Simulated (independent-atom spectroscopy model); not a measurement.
Simulated: angle-resolved photoelectron peak ratio of a uniform film on a substrate, with effective attenuation lengths from TPP-2M inelastic mean free paths (nominal band gaps) corrected for elastic scattering by the single-scattering albedo, Dirac-Hartree-Slater cross sections, magic-angle geometry in the dipole approximation. Angles are from the surface normal. Film Co (8.44 g/cm³) on GaN (6.15 g/cm³), photon energy 1486.7 eV, peaks Co 2p3/2 (film) and Ga 2p3/2 (substrate).

Attenuation lengths: 0.926 nm for the film peak in the film, 0.557 nm for the substrate peak in the film and 0.707 nm in the substrate.

Question: The model is R = R∞·[1 − exp(−d/(L_f cos θ))]/exp(−d/(L_s cos θ)), with L_f and L_s the lengths of the film and substrate peaks in the film, and R∞ = 1.469 the ratio of the two bulk signals. How thick is the film?

| emission angle (°) | film/substrate ratio |
| --- | --- |
| 0 | 5.83 |
| 10 | 6.05 |
| 20 | 6.77 |
| 30 | 8.31 |
| 40 | 11.5 |
| 45 | 14.5 |
| 50 | 19.5 |
| 55 | 28.4 |

Answer: d = 1.0 nm. At normal emission 1 − exp(−d/L_f) = 0.660 and exp(−d/L_s) = 0.166, which gives R ≈ 5.83.
